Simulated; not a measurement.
SrAg₂Ge₂ in space group I4/mmm (No. 139; Ge on 4e, Ag on 4d, Sr on 2a) under volume change, DFT-PBEsol with PAW potentials, shape and atoms relaxed at each volume.

| V (Å³/atom) | E − E(relaxed) (meV/atom) | P (GPa) |
|---|---|---|
| 18.962 | 45.6 | 8.54 |
| 19.587 | 19.0 | 5.18 |
| 20.212 | 4.5 | 2.36 |
| 20.838 | 0.0 | 0.00 |
| 21.463 | 4.0 | -1.98 |
| 22.088 | 15.0 | -3.64 |
| 22.713 | 32.0 | -5.03 |

**Question.** What does a third-order Birch–Murnaghan fit give for V₀, B₀ and B′?

**Answer.** V₀ = 20.84 Å³/atom, B₀ = 71.9 GPa, B′ = 4.9.

The workflow started from an entry of the Crystallography Open Database (COD). Whether it is the stable phase at ambient conditions was not checked. The PBEsol relaxation kept the symmetry of its start; its stability against distortions is not shown here. No spin polarisation was allowed.

Potentials: the later of the program's two PAW sets.
